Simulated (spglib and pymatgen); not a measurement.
A powder of ZnS is trigonal.

Simulated powder pattern, Cu Kα1, λ = 1.54056 Å (kinematic, ideal powder, no thermal factors, no anomalous dispersion; the 18 strongest lines at most, above 1 %, up to 2θ = 90°):

```json
[
 {"2θ (°)": "27.33", "I/Imax (%)": "17"},
 {"2θ (°)": "27.72", "I/Imax (%)": "47"},
 {"2θ (°)": "28.25", "I/Imax (%)": "39"},
 {"2θ (°)": "28.64", "I/Imax (%)": "83"},
 {"2θ (°)": "28.92", "I/Imax (%)": "93"},
 {"2θ (°)": "30.65", "I/Imax (%)": "38"},
 {"2θ (°)": "32.83", "I/Imax (%)": "17"},
 {"2θ (°)": "44.73", "I/Imax (%)": "14"},
 {"2θ (°)": "46.48", "I/Imax (%)": "14"},
 {"2θ (°)": "47.73", "I/Imax (%)": "100"},
 {"2θ (°)": "48.28", "I/Imax (%)": "41"},
 {"2θ (°)": "52.01", "I/Imax (%)": "27"},
 {"2θ (°)": "55.90", "I/Imax (%)": "16"},
 {"2θ (°)": "56.62", "I/Imax (%)": "67"},
 {"2θ (°)": "56.78", "I/Imax (%)": "13"},
 {"2θ (°)": "70.24", "I/Imax (%)": "12"},
 {"2θ (°)": "88.98", "I/Imax (%)": "16"},
 {"2θ (°)": "89.38", "I/Imax (%)": "13"}
]
```

**Question.** Assign Miller indices and find the cell.

**Answer.** Centring P, a = 3.808 Å, b = 3.808 Å, c = 43.599 Å, α = 90.00°, β = 90.00°, γ = 120.00°. Lines: 27.33° (0 1 -1 2)+(1 0 -1 2), 27.72° (0 1 -1 3)+(1 0 -1 3), 28.25° (1 0 -1 4)+(0 1 -1 4), 28.64° (0 0 0 14), 28.92° (0 1 -1 5)+(1 0 -1 5), 30.65° (1 0 -1 7)+(0 1 -1 7), 32.83° (0 1 -1 9)+(1 0 -1 9), 44.73° (0 1 -1 17)+(1 0 -1 17), 46.48° (1 0 -1 18)+(0 1 -1 18), 47.73° (1 1 -2 0), 48.28° (0 1 -1 19)+(1 0 -1 19), 52.01° (1 0 -1 21)+(0 1 -1 21), 55.90° (0 1 -1 23)+(1 0 -1 23), 56.62° (1 1 -2 14), 56.78° (2 0 -2 5)+(0 2 -2 5), 70.24° (2 0 -2 19)+(0 2 -2 19), 88.98° (3 0 -3 0), 89.38° (1 2 -3 19)+(2 1 -3 19). The structure behind the pattern has space group P3m1 (No. 156); the lines alone need not fix it.

Coordinates from mp-556161 of the Materials Project (computed, not measured). Worked out with spglib and pymatgen to 0.01 Å.
